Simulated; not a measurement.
An input:

Input:
```yaml
crystal:
  lattice:
    - [2.455677684, 0.0, 0.0]
    - [-1.227838842, 2.1266792579, 0.0]
    - [0.0, 0.0, 3.7699374066]
  atoms:
    - { symbol: C, position: [0.3333333333, 0.6666666667, 0.0] }
    - { symbol: C, position: [0.6666666667, 0.3333333333, 0.0] }
kpoints:
  mp_grid: { grid: [19, 19, 11] }
  band_path:
    path:
      - [[0.0, 0.0, 0.0], [0.5, 0.0, 0.0], [0.3333333333, 0.3333333333, 0.0], [0.0, 0.0, 0.0], [0.0, 0.0, 0.5], [0.5, 0.0, 0.5], [0.3333333333, 0.3333333333, 0.5], [0.0, 0.0, 0.5]]  # Γ-M-K-Γ-A-L-H-A
      - [[0.5, 0.0, 0.5], [0.5, 0.0, 0.0]]  # L-M
      - [[0.3333333333, 0.3333333333, 0.5], [0.3333333333, 0.3333333333, 0.0]]  # H-K
    npoints: 12
hamiltonian:
  xc: r2scan
  pseudopotentials: { kind: paw }
scf:
  n_extra_bands: 8
  convergence: { dr2_threshold: 0.0000000001 }
  occupations: { method: gaussian, width: 0.05 }
checkpoint: { write: metal.run }
output:
  forces: true
  stress: true
  eigenvalues: true
  cutoff_correction: 700 eV
  dos:
    e_range: [-15.0, 12.0]
    de: 0.05
    nscf_kmesh: { grid: [29, 29, 17] }
    projected: { site_lists: { cell: [C] } }
```

Problem. How many symmetry operations and irreducible k-points will the run report?

Solution. 24 operations, 240 of 3971 k-points.

Problem. With a cutoff of 500 eV, how many plane waves at Γ?

Solution. 523.

It took roughly 19 core-seconds on shared server cores.

Space group P6/mmm. The first step of the workflow began from a Materials Project structure, measured or hypothetical; the Crystallography Open Database copy checked does not list it. It is not the phase usual at ambient conditions (space group No. 194, 227). The r²SCAN relaxation kept the symmetry of its start. At this level the phase is mechanically unstable. A crystal of weakly bound layers computed without a dispersion correction: the cell and the soft elastic constants depend strongly on that.

Potentials: the later of the program's two PAW sets.

The program is a plane-wave DFT code.
